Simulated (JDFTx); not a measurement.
System: Co(110) (Fm-3m bulk; lattice of mp-102, not re-optimised at this level), (1×1) cell of 5 atoms in 5 planes, area 8.73 Å² a face, 4.7 Å between the outermost planes in a cell 24.0 Å high; k mesh 8×10×1, Fermi width 0.004 Ha, spin-polarised from a ferromagnetic start. This isn't the element's usual form at ambient conditions.

Adsorbate: F on both faces at 1.00 monolayer, started bridge and relaxed in vacuum, keeping the symmetry of the start.

All numbers are PBE, GBRV ultrasoft potentials, plane waves to 20/100 Ha results from a modified build of JDFTx, not measurements. The adsorption energy per F is [E(slab + 2 F) − E(slab)]/2 − (½ E(F2)), with the gas molecules relaxed at the same level and slab energies taken as (E + F)/2, the usual estimate of zero smearing. No zero-point energy or vibrational entropy is included. Both faces are alike, and the cell allows no reconstruction beyond its size.

Predict the adsorption energy and the geometry, and the change of the work function.

-2.62 eV. F sits 0.97 Å above the highest substrate atom, bound to 5 Co at 2.15 Å. The work function goes from 4.43 to 5.84 eV. In CANDLE, water, 1 M NaF, at zero charge, the adsorption energy is -2.63 eV and the potential of zero charge moves from -0.36 to 1.14 V vs SHE (4.44 V convention).
